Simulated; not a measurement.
Starting cell, LaN (rock salt):

```yaml
crystal:
  lattice:
    - [0.00000, 2.65522, 2.65522]
    - [2.65522, 0.00000, 2.65522]
    - [2.65522, 2.65522, 0.00000]
  atoms:
    - { symbol: La, position: [0.50000, 0.50000, 0.50000] }
    - { symbol: N, position: [0.00000, 0.00000, 0.00000] }
```

The atoms are displaced by Q × the pattern below (from a DFPT mode at Γ, largest move 1; Q in Å), at fixed cell. It is one choice among 3 degenerate patterns.

| atom | x | y | z |
|---|---|---|---|
| La1 | 0.000 | 0.000 | -0.101 |
| N2 | 0.000 | 0.000 | 1.000 |

The numbers are results of PBE (plane waves to 420 eV, PAW, scalar-relativistic), not measurements. k mesh 15×15×15 (Γ-centred), Fermi-Dirac smearing 0.05 eV. The energy includes the smearing's −TS. With partly filled bands, energies and forces of such displacements shift with the k mesh and the smearing. At this level the bands of LaN touch or barely overlap. LaN is run without spin polarisation. LaN was relaxed with its symmetry unable to fall. The relaxation of LaN began in P3_121 and ended in this group. ΔE is measured from the undisplaced structure. The last digit holds for this mesh only.

| Q (Å) | ΔE (meV/cell) |
|---|---|
| -0.2750 | withheld |
| -0.2292 | -2.46 |
| -0.1833 | -10.20 |
| -0.1375 | -10.85 |
| -0.0917 | -7.16 |
| -0.0458 | -2.30 |
| 0.0000 | 0.00 |
| 0.0458 | -2.30 |
| 0.0917 | -7.16 |
| 0.1375 | -10.85 |
| 0.1833 | -10.20 |
| 0.2292 | -2.46 |
| 0.2750 | withheld |

**Question.** Fit an even polynomial form (powers 2, 4, 6) to the given rows and predict ΔE at Q = -0.2750.

**Answer.** Least squares on the 11 given rows: ΔE = (-1063)·Q² + (28630)·Q⁴ + (-176900)·Q⁶, in meV/cell with Q in Å; root-mean-square residual 0.142 meV/cell. At -0.2750 the fit gives 6.84 meV/cell; the calculation gives 14.85 meV/cell, so the extrapolation is off by -8.01 (-53.9 %). The quadratic term alone would give -80.39 meV/cell: it is negative, as the undisplaced cell is unstable along this move.

(For displaced atoms, the force is minus the slope of the energy, and its curvature is a force constant, which sets phonon frequencies.)
